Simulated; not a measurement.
# BaH₂ and its competing phases

The calculation used DFT PBE, scalar-relativistic, plane waves, PAW. Settings: cutoff 420 eV, Γ-centred meshes spaced at most about 0.3 Å⁻¹ (2π included), Gaussian smearing. No spin polarisation.

The zero of energy is the elements' standard structures at the same level (H₂ as a molecule); no fitted shifts are applied.

Temperature and zero-point effects are left out. With hydrogen, zero-point motion can shift formation energies by some tens of meV/atom.

The competitors are the elements and 1 reference phase of this chemical system (from databases or known types: BaH2), relaxed at the same level; other known phases may be missing.

The candidate was reached from: a relaxed cell, shaken at random and relaxed again.

```cif
data_structure
_symmetry_space_group_name_H-M 'Cm'
_symmetry_Int_Tables_number 8
_cell_length_a 8.3943
_cell_length_b 3.8150
_cell_length_c 4.0728
_cell_angle_alpha 90.000
_cell_angle_beta 90.784
_cell_angle_gamma 90.000
_cell_volume 130.42
loop_
_atom_site_label
_atom_site_type_symbol
_atom_site_symmetry_multiplicity
_atom_site_Wyckoff_symbol
_atom_site_fract_x
_atom_site_fract_y
_atom_site_fract_z
_atom_site_occupancy
Ba1 Ba 2 a 0.28630 0.00000 0.50008 1
H1 H 2 a 0.22769 0.50000 0.99861 1
H2 H 2 a 0.48447 0.50000 0.50131 1
```

Q: Is it stable, and against what?

A: Not the lowest form: another structure of the same formula lies lower. Its formation energy is -0.342 eV/atom. The lowest competing phase at this composition is this:

| phase | space group | source | share of atoms | ΔE_f (eV/atom) |
| --- | --- | --- | --- | --- |
| BaH2 | Pnma (No. 62) | Materials Project | 1.0000 | -0.511 |

The candidate lies 169 meV/atom above this phase. The candidate matches no cell in the subsets of the Crystallography Open Database and the Materials Project at hand. It is metastable at best. Whether it is a true minimum wasn't tested by phonons.
